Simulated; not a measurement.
BiF3-type AcSn₃

The computed numbers are results of PBEsol, scalar-relativistic (no spin polarisation) in a plane-wave PAW code at 600 eV, Γ-centred 8×8×8 mesh, 0.05 eV Gaussian smearing. The datasets are the program's generated set soft_2.

```
Ac Sn
1.0
     0.00000    3.90516    3.90516
     3.90516    0.00000    3.90516
     3.90516    3.90516    0.00000
Ac Sn
1 3
Direct
  0.00000 0.00000 0.00000
  0.50000 0.50000 0.50000
  0.25000 0.25000 0.25000
  0.75000 0.75000 0.75000
```

The start was a prototype's sites filled with these elements, not a measured cell.

The cell is relaxed to zero pressure at this level.

The cell has space group Fm-3m (read at 0.01 Å). In it the stress is 0.00, 0.00, 0.00, 0.00, 0.00, 0.00 GPa and the largest force component 0.000 eV/Å. Each change below starts from this cell, without further relaxation. Stress is in GPa, positive in compression, in the order xx, yy, zz, yz, xz, xy; energies are counted from the cell above and are free energies with the smearing's entropy, which match forces and stress in a metal.

**Question.** What happens when atom 2 (Sn) is moved by 0.02 Å along z?

**Answer.** The energy changes by 0.3 meV per cell, and the force on it along the shift is -0.0340 eV/Å (−F/u = 1.70 eV/Å²). Stress: 0.00, 0.00, 0.01, 0.00, 0.00, 0.00.
```tsv
atom	Fx (eV/Å)	Fy	Fz
Ac1	0.000	0.000	0.007
Sn2	0.000	0.000	-0.034
Sn3	0.000	0.000	0.013
Sn4	0.000	0.000	0.013
```

**Question.** What stress follows from an engineering strain of -1 % in xy, atoms carried along?

**Answer.** 0.00, 0.00, 0.01, 0.00, 0.00, 0.14 GPa; the energy changes by 0.5 meV per cell.
| atom | Fx (eV/Å) | Fy | Fz |
| --- | --- | --- | --- |
| Ac1 | 0.000 | 0.000 | 0.000 |
| Sn2 | 0.000 | 0.000 | 0.000 |
| Sn3 | 0.000 | 0.000 | 0.043 |
| Sn4 | 0.000 | 0.000 | -0.043 |
The change of the stress over the strain gives a clamped-atom stiffness of about 13.6 GPa for this component.

Scalar-relativistic only: spin–orbit splittings of the heavy atoms' levels are missing.

Cost: 3 timed runs behind this (PBEsol single point; inputs of 4 atoms) took 13 to 19 s of wall time each, on 4 threads (processor not recorded). The program was a development build.
